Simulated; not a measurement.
HfO2:
Space group Pbcn (No. 60); a = 4.8310 Å, b = 5.8137 Å, c = 15.9946 Å, α = 90.00°, β = 90.00°, γ = 90.00°

| atom | site | symmetry | x | y | z |
|---|---|---|---|---|---|
| Hf | 8d | 1 | 0.0023 | 0.3488 | 0.0842 |
| Hf | 4c | .2. | 0.0000 | 0.0237 | 0.2500 |
| O | 8d | 1 | 0.2945 | 0.1292 | 0.0301 |
| O | 8d | 1 | 0.2213 | 0.3102 | 0.1958 |
| O | 8d | 1 | 0.2133 | 0.0737 | 0.3622 |

Relaxed at zero pressure with r²SCAN (plane waves, PAW).

Question: The volume is raised by 6 % and shape and atoms relax at that volume. What pressure results, and how do the axes share the change?

Answer: -11.1 GPa; a 2.3 %, b 2.0 %, c 1.6 %; the energy rises by 27 meV/atom.

Question: The gap sampled on the k-mesh is 4.80 eV before. And after?

Answer: 4.56 eV.

Question: Give the new structure.

Answer: 
Space group Pbcn (No. 60); a = 4.944 Å, b = 5.928 Å, c = 16.247 Å, α = β = γ = 90.00°

```csv
atom,site,symmetry,x,y,z
Hf,8d,1,0.0030,0.3506,0.0841
Hf,4c,.2.,0.0000,0.0314,0.2500
O,8d,1,0.3016,0.1330,0.0309
O,8d,1,0.2175,0.3206,0.1963
O,8d,1,0.2055,0.0735,0.3632
```

The phase is kept; no other phase was compared at this pressure.

The first step of the workflow began from a Materials Project structure, measured or hypothetical; the Crystallography Open Database copy checked does not list it. It is not the phase usual at ambient conditions (monoclinic, space group No. 14). The r²SCAN relaxation kept the symmetry of its start; its stability against distortions is not shown here. No spin polarisation was allowed. Scalar-relativistic: spin–orbit coupling is off unless named, which matters more the heavier the elements.

Potentials: the later of the program's two PAW sets.
